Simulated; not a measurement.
**Polymorphs of TmCdBr**

Computed with DFT PBE, scalar-relativistic, plane waves, PAW, and for the lanthanide a 4f-in-core norm-conserving potential. All cells share a 690 eV cutoff and Γ-centred k meshes spaced at most about 0.3 Å⁻¹ (about 0.25 or finer for metals, 2π included). No spin polarisation.

Energies over the elements count from the elements' standard structures at the same level, with no fitted energy shifts. The references include crystalline Br.

Temperature and zero-point effects are left out. Only the structures computed here compete, so a lower one can exist. The reference form of Br is held partly by dispersion forces, which this level lacks.

Invented guesses were relaxed alike, and ends that match in structure were merged. ΔE counts from the first row. Coordination counts Br atoms around Cd and Tm (those within 1.25 times the shortest such distance or 1.15 times the sum of covalent radii, 1.27 where that leaves under three; a plus sign parts nearer from farther groups; the shortest distance is added where it exceeds 1.18 times the sum of covalent radii). The ends were matched against large subsets of the Crystallography Open Database and the Materials Project, so a missing match doesn't prove that a structure is unreported.

```csv
#,reached from,type and space group,atoms,Å³/atom,coordination,ΔE (meV/atom),gap on mesh (eV),in databases
1,random cell,P4/mmm (No. 123),3,35.7,"Tm 2, Cd 8 from 4.2 Å",0,0.00,no match
2,TaBeB type (P-6m2),P-6m2 (No. 187),3,27.2,"Tm 3, Cd 6 from 3.4 Å",31,0.00,no match
3,PbBrF type (P4/nmm),P4/nmm (No. 129),6,29.1,"Tm 4, Cd 1+4",150,0.00,no match
4,SrAsAu type (P6_3/mmc),P6_3/mmc (No. 194),6,27.7,"Tm 6, Cd 5 from 3.1 Å",400,0.00,no match
5,LuCoC type (P4/mmm),P4/mmm (No. 123),3,31.9,"Tm 4, Cd 2 from 3.2 Å",482,0.00,no match
6,KPtN type (P4_2/mmc),P4_2/mmc (No. 131),6,33.3,"Tm 4, Cd 2",628,0.00,no match
```

The lowest: Space group P4/mmm (No. 123), tetragonal, a = 4.415 Å, c = 5.491 Å. Tm has 2 Br at 2.75 Å and 4 Cd at 3.12 Å; Cd is surrounded by 4 Tm at 3.12 Å; Br has 2 Tm at 2.75 Å. Its energy over the elements is −0.52 eV/atom. It lies below the elements, which doesn't yet make it stable against other compounds or structures. An observed structure of this formula, if there is one, may be missing.

```cif
data_structure
_symmetry_space_group_name_H-M 'P 1'
_symmetry_Int_Tables_number 1
_cell_length_a 4.4146
_cell_length_b 4.4146
_cell_length_c 5.4907
_cell_angle_alpha 90.000
_cell_angle_beta 90.000
_cell_angle_gamma 90.000
_cell_volume 107.01
loop_
_atom_site_label
_atom_site_type_symbol
_atom_site_fract_x
_atom_site_fract_y
_atom_site_fract_z
_atom_site_occupancy
Tm1 Tm 0.50000 0.50000 0.50000 1
Cd1 Cd 0.00000 0.00000 0.50000 1
Br1 Br 0.50000 0.50000 0.00000 1
```

The second: Space group P-6m2 (No. 187), hexagonal, a = 4.961 Å, c = 3.823 Å. Tm is surrounded by 3 Br at 2.86 Å, 6 Cd at 3.44 Å and 2 Tm at 3.82 Å; Cd has 6 Tm at 3.44 Å, 6 Br at 3.44 Å and 2 Cd at 3.82 Å; Br is surrounded by 3 Tm at 2.86 Å and 6 Cd at 3.44 Å. Counting Br atoms around Cd and Tm, the first has Tm 2, Cd 8 from 4.2 Å and the second has Tm 3, Cd 6 from 3.4 Å. Cells relaxed within their symmetry can be saddle points. Some types were kept out of the candidates beforehand, so the set may lack a known form.

The lanthanide is trivalent by construction, without f bands, f moments or other valences. The reference runs of the other elements, and any phases without the lanthanide, used 420 eV, which shifts energies against them by under 10 meV/atom. The lanthanide's reference is the lowest of its hcp, dhcp and fcc cells.
